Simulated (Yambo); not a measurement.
Yambo input for SnF4 (space group I4/mmm, No. 139) (a = 4.992 Å, b = 4.992 Å, c = 4.992 Å, α = 131.05°, β = 131.05°, γ = 71.73°), on norm-conserving PBEsol (Quantum ESPRESSO, 84 Ry, with spin-orbit coupling) wavefunctions on a 6×6×6 mesh:

```
optics
chi
dipoles
kernel
FFTGvecs= 40 Ry
Chimod= "HARTREE"
NGsBlkXd= 3 Ry
% QpntsRXd
 1 | 1 |
%
% BndsRnXd
 1 | 116 |
%
GrFnTpXd= "R"
% EnRngeXd
 0.0 | 20.0 | eV
%
% DmRngeXd
 0.2 | 0.2 | eV
%
CGrdSpXd= 50
ETStpsXd= 161
% LongDrXd
 1.0 | 0.0 | 0.0 |
%
```

First lines of the file o-*.eps_q1_inv_rpa_dyson:

```
Absorption @ Q(1):   1.00000000     0.00000000     0.00000000    [q->0 direction]
#
# [ X ] Hartree size     :   45
# [GEN] GF Energies     : Perdew, Burke & Ernzerhof SOL(X)+Perdew, Burke & Ernzerhof SOL(C)
# [GEN] Green`s Function     : Retarded
#
# [GEN] Gauge     : Length
# [GEN] [r,Vnl] included     : yes
#
#    E[1] [eV]     Im(eps)     Re(eps)     Im(eps_o)     Re(eps_o)
#
     0.000000     -0.397565E-8     2.469465     0.56873E-19     2.527008
     0.125000     0.001012     2.469779     0.001013     2.527322
     0.250000     0.002030     2.470725     0.002032     2.528268
     0.375000     0.003061     2.472306     0.003063     2.529851
     0.500000     0.004112     2.474534     0.004114     2.532080
     0.625000     0.005189     2.477423     0.005192     2.534970
     0.750000     0.006302     2.480991     0.006304     2.538540
     0.875000     0.007457     2.485262     0.007459     2.542813
     1.000000     0.008667     2.490266     0.008668     2.547818
     1.125000     0.009941     2.496039     0.009942     2.553592
     1.250000     0.011295     2.502624     0.011294     2.560177
     1.375000     0.012744     2.510075     0.012740     2.567626
     1.500000     0.014309     2.518453     0.014302     2.576002
     1.625000     0.016014     2.527838     0.016004     2.585382
     1.750000     0.017892     2.538320     0.017877     2.595857
     1.875000     0.019984     2.550015     0.019963     2.607542
     2.000000     0.022345     2.563064     0.022317     2.620576
     2.125000     0.025050     2.577643     0.025012     2.635135
     2.250000     0.028204     2.593977     0.028155     2.651443
     2.375000     0.031963     2.612356     0.031898     2.669788
     2.500000     0.036562     2.633164     0.036480     2.690553
     2.625000     0.042387     2.656916     0.042282     2.714250
     2.750000     0.050109     2.684313     0.049974     2.741578
     2.875000     0.061005     2.716270     0.060831     2.773445
     3.000000     0.077729     2.753665     0.077500     2.810729
     3.125000     0.105684     2.795305     0.105372     2.852232
     3.250000     0.148600     2.830628     0.148161     2.887418
     3.375000     0.188596     2.856394     0.188052     2.913076
     3.500000     0.239579     2.894538     0.238984     2.950996
     3.625000     0.312544     2.916394     0.311817     2.972495
     3.750000     0.404810     2.924162     0.403835     2.979628
     3.875000     0.497218     2.859782     0.495168     2.914596
     4.000000     0.511825     2.792001     0.508683     2.847081
```
(The file goes on to the top of the energy range.) Convergence of the RPA response with its 6×6×6 mesh was not tested.

Geometry relaxed with PBE+D3(BJ).
